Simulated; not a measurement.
CdHgSe2: what symmetry allows forces and stress to be

```xyz
4
Lattice="4.3678 0.0000 0.0000 0.0000 4.3678 0.0000 0.0000 0.0000 6.5338" Properties=species:S:1:pos:R:3 pbc="T T T"
Cd    2.1839    2.1839    3.2669
Hg    0.0000    0.0000    0.0000
Se    0.0000    2.1839    2.0282
Se    2.1839    0.0000    4.5056
```

All numbers below come from DFT PBEsol, scalar-relativistic, plane waves, PAW.

Settings: cutoff 420 eV, Γ-centred mesh 10×10×8 on the computed 4-atom cell, Gaussian smearing of 0.10 eV; no spin polarisation.

This distorted cell has space group P-4m2, with 8 operations.

Q: Without a calculation: in which directions can each atom feel a force?

A: A force must be left unchanged by every operation that keeps its atom in place, so it lies in the space that those operations leave fixed. Atoms that the group maps onto each other feel forces of one size.
```
atom site symmetry operations at the site equivalent to atom allowed force (Cartesian)
 Cd1           -4m2                       8                   1                       none
 Hg2           -4m2                       8                   2                       none
 Se3           2mm.                       4                   3   along (0.00, 0.00, 1.00)
 Se4           2mm.                       4                   3   along (0.00, 0.00, 1.00)
```

That leaves 1 independent force component of 12. A relaxation in this cell that keeps the symmetry moves the atoms in these directions alone.

Q: And the stress tensor?

A: It must be invariant under the point group, which leaves 2 independent components: yz, xz, xy vanish; xx = yy.

Q: Do the computed values obey this?

A: Yes. Forces (eV/Å):
```
Cd1  0.000  0.000  0.000
Hg2  0.000  0.000  0.000
Se3  0.000  0.000 -2.291
Se4  0.000  0.000  2.291
```

Stress (GPa, compression positive, xx yy zz yz xz xy): 0.60 0.60 -3.51 0.00 0.00 0.00. The program imposes the same operations on density, forces and stress, so this confirms the analysis and is no independent test of the calculation.

Spin–orbit coupling is left out, which can shift energies with elements as heavy as these.

Cost: the PBEsol single point behind this (4 atoms in its input) took 27 s of wall time on one thread (processor not recorded). The program was a development build.
